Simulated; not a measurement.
Se:
```
Se
1.0
    3.70116     0.00000     0.00000
    0.00000     4.90678     0.00000
    0.00000     0.00000    30.00000
Se
3
Direct
  0.00000   0.00000   0.50000
  0.50000   0.34170   0.52923
  0.50000   0.65830   0.47077
```
Free-standing layer in the xy plane with vacuum along z and no interaction between images.

In-plane strain on the r²SCAN+D4-relaxed layer, atoms relaxed; r²SCAN+D4 (plane waves, PAW). Band edges on the k-mesh, from the upper vacuum level. Strained cells keep their symmetry and size, so buckling under compression is not allowed; words on stability below refer to the unstrained layer.

| strain x / y (%) | ΔE (meV/atom) | tension xx (N/m) | tension yy (N/m) | thickness (Å) | VBM (eV) | CBM (eV) |
|---|---|---|---|---|---|---|
| -4 / -4 | 29.3 | -2.59 | -1.66 | 1.87 | -4.89 | -3.36 |
| -2 / -2 | 6.9 | -1.17 | -0.76 | 1.81 | -5.12 | -3.48 |
| -1 / 0 | 0.8 | -0.43 | -0.11 | 1.76 | -5.23 | -3.64 |
| 0 / -1 | 0.4 | -0.11 | -0.24 | 1.77 | -5.30 | -3.65 |
| 0 / 0 | 0.0 | 0.01 | 0.00 | 1.75 | -5.32 | -3.70 |
| 0 / 1 | 0.5 | 0.11 | 0.25 | 1.73 | -5.33 | -3.74 |
| 1 / 0 | 0.8 | 0.41 | 0.11 | 1.74 | -5.40 | -3.76 |
| 2 / 2 | 6.4 | 0.95 | 0.67 | 1.69 | -5.48 | -3.93 |
| 4 / 4 | 24.4 | 1.70 | 1.25 | 1.62 | -5.57 | -4.23 |

Space group P2/m (β-tellurene-type). The layer was typed in or built on a layer type; whether it exists free-standing was not checked. The cell was relaxed with r²SCAN+D4 under the symmetry of its start; its stability against distortions is not shown here. Scalar-relativistic: spin–orbit coupling is off unless named, which matters more the heavier the elements.

Potentials: the later of the program's two PAW sets.

Edges and masses are those of Kohn–Sham bands, whose gap is no quasiparticle gap.
